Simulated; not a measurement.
Simulated powder pattern, Ag Kα, λ = 0.560885 Å (kinematic, ideal powder, no thermal factors, no anomalous dispersion; the 30 strongest lines at most, above 1 %, up to 2θ = 30°):

| 2θ (°) | d (Å) | I/Imax (%) |
|---|---|---|
| 7.90 | 4.071 | 6.2 |
| 11.18 | 2.879 | 5.2 |
| 13.71 | 2.350 | 100 |
| 15.84 | 2.035 | 50 |
| 17.72 | 1.821 | 2.5 |
| 19.43 | 1.662 | 1.7 |
| 22.47 | 1.439 | 35 |
| 26.41 | 1.227 | 40 |
| 27.61 | 1.175 | 12 |

The pattern belongs to a structure relaxed with DFT-PBEsol with PAW potentials.

Which of these materials gives this?
A) ScAl3, Cu3Au type
B) Al2Os, cubic Laves (MgCu2 type)
C) AlCo, Cmcm (Al on 4c, Co on 4c)
D) Al3GaN4, P3m1 (Pearson symbol hP8)

A, ScAl3, Cu3Au type

Give the lattice parameters.

a = 4.071 Å.

Space group Pm-3m (Cu3Au type). The PBEsol relaxation kept the symmetry of its start. The run is not spin-polarised.

Potentials: the earlier of the program's two PAW sets. The files were generated under PBE; for other functionals the program regenerates the frozen cores, and for LDA and PBEsol the local potential too.
